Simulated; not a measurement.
How far is PAW off for LaPt3?

```
CELL_PARAMETERS angstrom
4.03376 0.00000 0.00000
0.00000 4.03376 0.00000
0.00000 0.00000 4.07450
ATOMIC_POSITIONS crystal
La 0.00000 0.00000 0.00000
Pt 0.00000 0.50000 0.50000
Pt 0.50000 0.00000 0.50000
Pt 0.50000 0.50000 0.00000
```

Atom numbers follow the list: La1, Pt2, Pt3, Pt4.

The cell comes from COD entry 2310234, which wasn't checked; take it as a given geometry. The listed cell was then made from it by scaling, straining or moving an atom.

Spin polarisation is left out, and whether a magnetic state lies lower isn't shown here.

No spin–orbit coupling, which matters for the heavy atoms here.

All numbers are computed: DFT, LDA, PAW with the program's default frozen-core files, scalar-relativistic; DFT, LDA, all-electron PAW with datasets made for the crystal, scalar-relativistic; DFT, LDA, all-electron LAPW, scalar-relativistic.

For PAW: a Γ-centred 9×9×9 k mesh, Fermi–Dirac smearing of 0.05 eV, cutoff 420 eV, no spin polarisation; the PAW files were made with PBE, and the program remakes their frozen cores for this functional. The crystal-made all-electron datasets (AE datasets) take a cutoff of 280 eV at this cell. LAPW targets a basis error of 1 meV/atom. The runs share mesh, smearing and spin set-up. Plane-wave (PAW) pressures include the program's estimate of the Pulay term.

Stress and pressure are positive in compression.

The change that made this cell: equal xx and yy strain of -1 %.

Spin–orbit coupling is left out, which moves gradients at and beside heavy atoms by some per cent and at worst by a factor of two.

In a metal, gradients converge slowly with the k mesh: the values move by tens of per cent from one mesh to another, at times in sign, so only the comparison on one mesh counts.

```tsv
quantity	PAW	AE datasets	LAPW
pressure (GPa)	14.53	14.53	14.53
stress xx (GPa)	14.92	14.92	14.92
stress zz (GPa)	13.75	13.76	13.75
largest principal field gradient Vzz at Pt2 (10²¹ V/m²)	-13.74	-13.92	–
largest principal field gradient Vzz at Pt4 (10²¹ V/m²)	-14.36	-14.55	–
```

PAW's pressure differs from the LAPW value by about 0.01 GPa or less.

Time and hardware: 3 timed runs behind this (inputs of 4 atoms) needed 6.8 s to 1.7 min of wall time each, on one thread of Intel Xeon 6975P-C (Granite Rapids). Launch command: `dft run input.yaml --threads 1 --pin off --max-ram 4096MiB --backend cpu --events-out ev --progress --plain --runs-dir out`. The hosts were shared with other jobs. The program was a development build.
